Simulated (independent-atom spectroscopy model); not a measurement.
X-ray reflectivity of Ti / Ir / Si

Model calculation of the specular X-ray reflectivity by Parratt recursion with Névot-Croce roughness and Henke factors; no beam divergence or background; θ is the grazing angle of incidence, not 2θ. Photon energy 8047.8 eV; layers from the top.

```tsv
layer	density (g/cm³)	thickness (nm)	roughness of its top (nm)
Ti	4.02	49.3	0.93
Ir	20.71	6.13	0.77
Si	2.33	substrate	0.83
```

(θ (°), log₁₀ R): (0.070, -0.02), (0.090, -0.03), (0.110, -0.03), (0.130, -0.04), (0.150, -0.05), (0.170, -0.06), (0.190, -0.07), (0.210, -0.08), (0.230, -0.11), (0.250, -0.14), (0.270, -0.24), (0.290, -0.59), (0.310, -0.63), (0.330, -1.56), (0.350, -0.61), (0.370, -1.21), (0.390, -0.84), (0.410, -0.61), (0.430, -0.94), (0.450, -0.81), (0.470, -0.61), (0.490, -0.76), (0.510, -0.88), (0.530, -0.69), (0.550, -0.72), (0.570, -0.92), (0.590, -0.89), (0.610, -0.83), (0.630, -0.97), (0.650, -1.16), (0.670, -1.11), (0.690, -1.13), (0.710, -1.37), (0.730, -1.57), (0.750, -1.52), (0.770, -1.63), (0.790, -1.99), (0.810, -2.25), (0.830, -2.19), (0.850, -2.39), (0.870, -3.08), (0.890, -3.94), (0.910, -3.57), (0.930, -3.52), (0.950, -3.17), (0.970, -3.14), (0.990, -3.40), (1.010, -3.04), (1.030, -2.72), (1.050, -2.73), (1.070, -2.91), (1.090, -2.82), (1.110, -2.66), (1.130, -2.69), (1.150, -2.87), (1.170, -2.87), (1.190, -2.77), (1.210, -2.83), (1.230, -3.01), (1.250, -3.08)

The reflectivity stays below one half from 0.29° on. Away from its ends the grid shows 12 minima deeper than 0.02 in log₁₀ R, and log₁₀ R is -3.1 at 1.25°. Above the critical angle this step would barely resolve the fastest fringes.
